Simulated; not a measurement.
**Is this Ti2W3C5 stable against decomposition?**

All numbers below come from an electronic-structure code, DFT PBE, scalar-relativistic, plane waves, PAW. All cells share a 420 eV cutoff and Γ-centred k meshes spaced at most about 0.3 Å⁻¹ (about 0.25 or finer for metals, 2π included). No spin polarisation.

Formation energies are uncorrected and refer to the elements' standard structures at the same level.

These are static total energies at zero pressure. Spin–orbit coupling, which can matter for W, is left out. The reference form of C is held partly by dispersion forces, which this level lacks.

The competitors are the elements and 8 reference phases of this chemical system (from databases or known types: Ti2C, Ti3C2, Ti8C5, TiC, TiW, TiWC2, W2C, WC), relaxed at the same level; other known phases may be missing.

The candidate was reached from: Ti and W ordered on rock salt sites.

```cif
data_structure
_symmetry_space_group_name_H-M 'P 1'
_symmetry_Int_Tables_number 1
_cell_length_a 11.0986
_cell_length_b 11.0986
_cell_length_c 11.0986
_cell_angle_alpha 164.037
_cell_angle_beta 164.037
_cell_angle_gamma 22.649
_cell_volume 103.38
loop_
_atom_site_label
_atom_site_type_symbol
_atom_site_fract_x
_atom_site_fract_y
_atom_site_fract_z
_atom_site_occupancy
Ti1 Ti 0.79824 0.79824 0.00000 1
Ti2 Ti 0.20176 0.20176 0.00000 1
W1 W 0.00000 0.00000 0.00000 1
W2 W 0.39664 0.39664 0.00000 1
W3 W 0.60336 0.60336 0.00000 1
C1 C 0.89848 0.89848 0.00000 1
C2 C 0.30003 0.30003 0.00000 1
C3 C 0.69997 0.69997 0.00000 1
C4 C 0.10152 0.10152 0.00000 1
C5 C 0.50000 0.50000 0.00000 1
```

**Question.** Is it stable, and against what?

**Answer.** Not stable. Its formation energy is -0.229 eV/atom. The lowest competing mixture at this composition is this:

```tsv
phase	space group	source	share of atoms	ΔE_f (eV/atom)
TiC	Fm-3m (No. 225)	textbook type	0.4000	-0.831
WC	P-6m2 (No. 187)	Materials Project	0.6000	-0.145
```

The mixture lies at -0.419 eV/atom, and the candidate lies 190 meV/atom above it. The candidate matches no cell in the subsets of the Crystallography Open Database and the Materials Project at hand. It is metastable at best. Whether it is a true minimum wasn't tested by phonons.
